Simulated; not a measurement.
## RaSe in the zincblende structure

Computed with an electronic-structure code (plane waves, PAW, 600 eV cutoff): r²SCAN, scalar-relativistic, no spin polarisation, 6×6×6 k-mesh, Gaussian smearing of 0.05 eV; PAW files: the program's generated set soft_2.

```cif
data_structure
_symmetry_space_group_name_H-M 'F-43m'
_symmetry_Int_Tables_number 216
_cell_length_a 7.5188
_cell_length_b 7.5188
_cell_length_c 7.5188
_cell_angle_alpha 90.000
_cell_angle_beta 90.000
_cell_angle_gamma 90.000
_cell_volume 425.06
loop_
_atom_site_label
_atom_site_type_symbol
_atom_site_symmetry_multiplicity
_atom_site_Wyckoff_symbol
_atom_site_fract_x
_atom_site_fract_y
_atom_site_fract_z
_atom_site_occupancy
Ra1 Ra 4 a 0.00000 0.00000 0.00000 1
Se1 Se 4 d 0.25000 0.25000 0.75000 1
```

This is a trial structure: the heavier alkaline earths' oxides and chalcogenides take the rock-salt structure.

The cell above was scaled in volume, its shape and atoms being fixed by the lattice's symmetry. Energies are counted from the cell above.

Cell and atoms are those of this level's equilibrium.

```tsv
V (Å³/atom)	ΔE (meV/atom)	P (GPa)	gap on the mesh (eV)
51.01	6.8	1.05	2.36
52.07	1.7	0.51	2.35
53.13	0.0	0.02	2.33
54.19	1.4	-0.42	2.31
55.26	5.5	-0.82	2.29
56.85	?	?	?
```

Problem. Fill in the withheld row.

Solution. ΔE (meV/atom): 16.3, P (GPa): -1.34, gap on the mesh (eV): 2.26.

Problem. What do the points give for the equilibrium volume, the bulk modulus and its pressure derivative (third-order Birch–Murnaghan)?

Solution. V0 = 53.18 Å³/atom, B0 = 23 GPa, B0′ = 4.1.

B0·V0 = 23.1 GPa × 53.18 Å³ = 7.66 eV/atom sets the scale: near the minimum ΔE ≈ ½ B0 V0 x², with x = V/V0 − 1, and a pressure of 0.23 GPa squeezes the volume by about 1 %. At the ends of the curve: x = −4.1 % predicts 6.4 meV/atom and the run gives 6.8; x = +6.9 % predicts 18.3 meV/atom and the run gives 16.3. The curve is steeper than the parabola on the compressed side and flatter on the expanded side: the bulk modulus rises with pressure.

Semilocal functionals underestimate band gaps, commonly by a third or more. Scalar-relativistic only: spin–orbit splittings of the heavy atoms' levels are missing.

Cost: 6 of the runs behind this (r2SCAN single point; inputs of 2 atoms) took 6.8 to 37 s of wall time each (median 7.2 s), on 2 threads of Arm Neoverse V2. Launch command: `dft run input.yaml --threads 2 --pin off --max-ram 3072MiB --backend cpu --events-out ev --progress --plain --runs-dir out`. The hosts were shared, and the program was a development build.
